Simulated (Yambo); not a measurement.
A free-standing MoSe$_{2}$ monolayer (symmetry P-6m2, slab cell 16.3 Å high); a = b = 3.2452 Å, c = 16.3000 Å, α = β = 90.00°, γ = 120.00°. With the G0W0 scissor the direct gap on the mesh is 2.38 eV.

Task: Does this run resolve the lowest exciton, and if so, what are its energy and binding? (Yambo, LDA bands; 18×18×1 mesh, 6 valence and 4 conduction bands, static screening with 52 bands and a 3 Ry block, scissor 0.75 eV, Tamm-Dancoff, stochastic integration of W near q = 0.)

Result: The two meshes tried agree. These are vertical excitations (zero momentum); the indirect quasiparticle gap, about 2.19 eV, is smaller than the direct one (2.38 eV on the GW mesh). The lowest state lies at 1.90 eV (strong for light along x, 2 states within 2 meV), the direct quasiparticle gap on this mesh at 2.38 eV. Its binding energy, counted from that gap, is 0.48 eV; it spreads over about 4.4 k points of the mesh, few, but the stochastic integration of W makes the binding depend weakly on the mesh. On a 15×15×1 mesh the same difference is 0.50 eV. The scissor comes from a G0W0 run whose convergence isn't established. Spin-orbit splittings are left out.

The standard potential for Se keeps a d shell in the valence without the s and p states of that shell. In tests on such compounds this moved G0W0 gaps by up to about 0.9 eV, so absolute quasiparticle energies here are unreliable; differences between settings are what counts.

Geometry relaxed with LDA.
